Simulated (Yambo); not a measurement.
Here is the system:

```
CsICl2
1.0
    3.13675     1.81100     4.14300
   -3.13675     1.81100     4.14300
    0.00000    -3.62200     4.14300
Cl I Cs
2 1 1
Direct
  0.70451   0.70451   0.70451
  0.29549   0.29549   0.29549
  0.50000   0.50000   0.50000
  0.00000   0.00000   0.00000
```

Workflow: norm-conserving PBEsol (Quantum ESPRESSO, 70 Ry, without SOC), then G0W0 in Yambo (2×2×2 Γ-centred k mesh, 257 bands and a 8 Ry block in the screening, 257 bands in G with the Bruneval-Gonze terminator, plasmon pole fitted at 27.2 eV).

Task: Give the PBEsol and G0W0 gaps between the band edges found on this mesh, and say where the edges lie.

Result: Edges: F → L. PBEsol: 2.37 eV; G0W0: 4.76 eV. The mesh misses an edge: along a dense path the PBEsol gap is 2.18 eV. Convergence of the G0W0 settings was not tested. The k mesh is coarse. Spin-orbit coupling is left out, which matters for elements this heavy: edges can move by tenths of an eV.

Geometry strained from the cell relaxed with PBEsol, atoms relaxed again.
